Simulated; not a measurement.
Space group P4₂/mnm (No. 136); a = b = 5.535 Å, c = 3.214 Å, α = β = γ = 90.00°

```tsv
atom	site	symmetry	x	y	z
Ga	4g	m.2m	0.1794	0.1794	0.5000
N	4f	m.2m	0.3178	0.3178	0.0000
```

Compute the powder pattern for Cu Kα radiation (λ = 1.54184 Å).

Simulated powder pattern, Cu Kα, λ = 1.54184 Å (kinematic, ideal powder, no thermal factors, no anomalous dispersion; the 30 strongest lines at most, above 1 %, up to 2θ = 90°):

| 2θ (°) | d (Å) | I/Imax (%) | hkl |
|---|---|---|---|
| 22.72 | 3.914 | 18 | (110) |
| 32.21 | 2.779 | 80 | (101) |
| 32.35 | 2.767 | 88 | (200) |
| 36.16 | 2.484 | 100 | (111) |
| 36.29 | 2.475 | 74 | (210) |
| 46.30 | 1.961 | 22 | (211) |
| 46.40 | 1.957 | 12 | (220) |
| 52.27 | 1.750 | 18 | (310) |
| 54.93 | 1.671 | 18 | (221) |
| 57.33 | 1.607 | 19 | (002) |
| 57.61 | 1.600 | 71 | (301) |
| 60.20 | 1.537 | 3.1 | (311) |
| 60.29 | 1.535 | 1.2 | (320) |
| 62.48 | 1.487 | 1.9 | (112) |
| 67.39 | 1.390 | 18 | (202) |
| 67.63 | 1.385 | 34 | (321) |
| 69.77 | 1.348 | 23 | (212) |
| 70.10 | 1.342 | 18 | (410) |
| 72.45 | 1.305 | 16 | (330) |
| 76.74 | 1.242 | 4.9 | (222) |
| 81.27 | 1.184 | 8.7 | (312) |
| 83.75 | 1.155 | 16 | (421) |

Cell and atoms are relaxed ones (PBE, not spin-polarised, no dispersion term). These elements were put into this structure type; it need not be a real phase. (spglib and pymatgen; tolerance 0.01 Å.)
